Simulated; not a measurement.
Input:

TiO:
```cif
data_OTi
_chemical_formula_sum 'Ti1 O1'
_space_group_name_H-M_alt 'P 1'
_space_group_IT_number 1
_cell_length_a 3.02710
_cell_length_b 3.02710
_cell_length_c 3.02710
_cell_angle_alpha 60.000
_cell_angle_beta 60.000
_cell_angle_gamma 60.000
loop_
_space_group_symop_operation_xyz
  'x, y, z'
loop_
_atom_site_label
_atom_site_type_symbol
_atom_site_fract_x
_atom_site_fract_y
_atom_site_fract_z
_atom_site_occupancy
Ti1 Ti 0.00000 0.00000 0.00000 1
O1 O 0.50000 0.50000 0.50000 1
```

This is the PBE-relaxed structure.

Task: All from DFT-PBE with PAW potentials, unless another level is named. Predict the electronic character.

Result: metallic (no gap).

Task: Give the density of states at the Fermi level.

Result: 0.62 states/eV per atom (mean over ±0.08 eV).

Task: Predict the formation energy from the elements (no fitted shifts).

Result: -2.26 eV/atom.

Space group Fm-3m (rock salt). The workflow started from an entry of the Crystallography Open Database (COD), which files this formula under 2 space groups. Whether it is the stable phase at ambient conditions was not checked. Symmetry was held in the PBE relaxation; its stability against distortions is not shown here. No spin polarisation was allowed. Without spin polarisation and U, an open-shell compound can come out a false metal. The references are the lowest solids computed at this level, not always the standard phases (solids in place of the gases).

Potentials: the later of the program's two PAW sets.
